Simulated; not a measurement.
MoPd (rock salt), relaxed with PBE (plane waves, PAW): a = 5.214 Å, b = 5.214 Å, c = 5.214 Å, α = 90.00°, β = 90.00°, γ = 90.00°.

```
Item                  Result
--------------------  ------
ΔH_f (eV/atom)          1.10
B₀ by P(V) fit (GPa)     170
```

**Question.** The same phase is relaxed and computed with PBEsol in the same code. What are the cell and these values now?

**Answer.** a = b = c = 5.1454 Å, α = β = γ = 90.00°.

- ΔH_f (eV/atom) = 1.14
- B₀ by P(V) fit (GPa) = 192

Typed or built starts, not in the databases checked: MoPd, rock salt. Unstable at this level: MoPd, rock salt with PBEsol. All cells were relaxed under the symmetry of their starts (and spin orders); stability against distortions was not tested throughout. Named crystals with no word on spin ran without spin polarisation. Scalar-relativistic: spin–orbit coupling is off unless named, which matters more the heavier the elements.

Potentials: the earlier of the program's two PAW sets. The files were generated under PBE; for other functionals the program regenerates the frozen cores, and for LDA and PBEsol the local potential too.

The program is a plane-wave DFT code.

Formation energies count from the lowest solids of the elements computed at the same level, not from gases.
